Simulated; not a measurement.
The relaxed structure here is a generated cell of TiC: the first start was made by placing the elements on the sites of a structure type, and the end was not matched to a known phase here, so it may be hypothetical. Known forms of TiC include space group No. 225.

A relaxed structure of TiC. Computed with r2SCAN (plane waves to 500 eV, PAW, scalar-relativistic).

```
CELL_PARAMETERS angstrom
      1.48625     0.85809     5.32282
     -1.48625     0.85809     5.32282
      0.00000    -1.71617     5.32282
ATOMIC_POSITIONS crystal
  C  0.16479 0.16479 0.16479
  Ti 0.58995 0.58995 0.58995
  C  0.83521 0.83521 0.83521
  Ti 0.41005 0.41005 0.41005
```

Task: Determine the symmetry and give the standard cell with its independent sites.

Result: Space group R-3m, hexagonal axes (No. 166); a = b = 2.9725 Å, c = 15.9685 Å, α = β = 90.00°, γ = 120.00°

```json
[
 {"atom": "C", "site": "6c", "symmetry": "3m", "x": "0.0000", "y": "0.0000", "z": "0.1648"},
 {"atom": "Ti", "site": "6c", "symmetry": "3m", "x": "0.0000", "y": "0.0000", "z": "0.4101"}
]
```

Task: Give the shortest distances between elements (the closest pairs, up to four, under 3.6 Å).

Result: C–C 1.72 Å; C–Ti 2.22 Å; Ti–Ti 2.87 Å.

- Volume per atom: 10.18 Å³
- Band gap: zero (metallic)
- Density of states at the Fermi level: about 0.45 states/eV/atom (0.05 eV Fermi–Dirac broadening, 18×18×18 k-mesh)

No spin polarisation in the result.

The run could not lose the symmetry of its start, so the end can be a saddle point.

It was reached from a disturbed copy of a Fm-3m (No. 225) cell (rock salt type), against which it lies +1.20 eV/atom.
